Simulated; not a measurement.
BaO:
```yaml
crystal:
  lattice:
    - [4.42343, 0.00000, 0.00000]
    - [-2.21171, 3.83080, 0.00000]
    - [0.00000, 0.00000, 32.00000]
  atoms:
    - { symbol: Ba, position: [0.33333, 0.66667, 0.45583] }
    - { symbol: O, position: [0.66667, 0.33333, 0.46483] }
    - { symbol: O, position: [0.33333, 0.66667, 0.53517] }
    - { symbol: Ba, position: [0.66667, 0.33333, 0.54417] }
```
The layer is periodic in x and y and isolated along z.

Relaxed with PBE. Special points in fractions of this cell's reciprocal vectors: Γ (0.000, 0.000, 0.000); M (0.500, 0.000, 0.000); K (0.333, 0.333, 0.000).

**Question.** List the band energies nearest the valence-band maximum at these points for PBE with spin–orbit coupling in a plane-wave PAW code.

**Answer.** In eV from the valence-band maximum; about four levels below and three above (degenerate sets whole), none deeper than 8.9 eV; … stands for higher levels left out; points with the same levels are listed once.

```
k                    below                above
-  -----------------------  -------------------
Γ  -0.92 -0.92 -0.71 -0.71  1.52 1.52 1.93 1.93
M  -0.47 -0.47 -0.39 -0.39                    …
K    -0.29 -0.29 0.00 0.00                    …
```

Space group P-3m1. The layer was typed in or built on a layer type; whether it exists free-standing was not checked. Symmetry was held in the PBE relaxation; its stability against distortions is not shown here.

Potentials: the later of the program's two PAW sets.
